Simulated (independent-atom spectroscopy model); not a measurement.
**X-ray reflectivity of LiNbO₃ / Al₂O₃**

Model calculation of the specular X-ray reflectivity by Parratt recursion with Névot-Croce roughness and Henke factors; no beam divergence or background; θ is the grazing angle of incidence, not 2θ. Photon energy 10000 eV; layers from the top.

| layer | density (g/cm³) | thickness (nm) | roughness of its top (nm) |
| --- | --- | --- | --- |
| LiNbO₃ | 4.21 | 28.1 | 0.59 |
| Al₂O₃ | 3.95 | substrate | 0.5 |

```csv
θ (°),log₁₀ R
0.08,-0.01
0.11,-0.01
0.14,-0.02
0.17,-0.03
0.2,-0.04
0.23,-0.21
0.26,-0.88
0.29,-1.29
0.32,-1.51
0.35,-1.76
0.38,-1.97
0.41,-2.11
0.44,-2.27
0.47,-2.45
0.5,-2.57
0.53,-2.67
0.56,-2.81
0.59,-2.95
0.62,-3.04
0.65,-3.12
0.68,-3.24
0.71,-3.37
0.74,-3.45
0.77,-3.52
0.8,-3.62
0.83,-3.74
0.86,-3.81
0.89,-3.87
0.92,-3.97
0.95,-4.08
0.98,-4.15
1.01,-4.21
1.04,-4.30
1.07,-4.41
1.1,-4.48
1.13,-4.53
1.16,-4.61
1.19,-4.72
1.22,-4.80
1.25,-4.84
1.28,-4.92
1.31,-5.03
1.34,-5.12
1.37,-5.16
1.4,-5.23
1.43,-5.34
1.46,-5.43
1.49,-5.47
1.52,-5.53
1.55,-5.64
1.58,-5.75
1.61,-5.79
1.64,-5.84
1.67,-5.95
1.7,-6.06
1.73,-6.12
1.76,-6.16
1.79,-6.26
1.82,-6.38
1.85,-6.45
```

The reflectivity stays below one half from 0.26° on. Away from its ends the grid shows no minima deeper than 0.02 in log₁₀ R, and log₁₀ R is -6.4 at 1.85°.
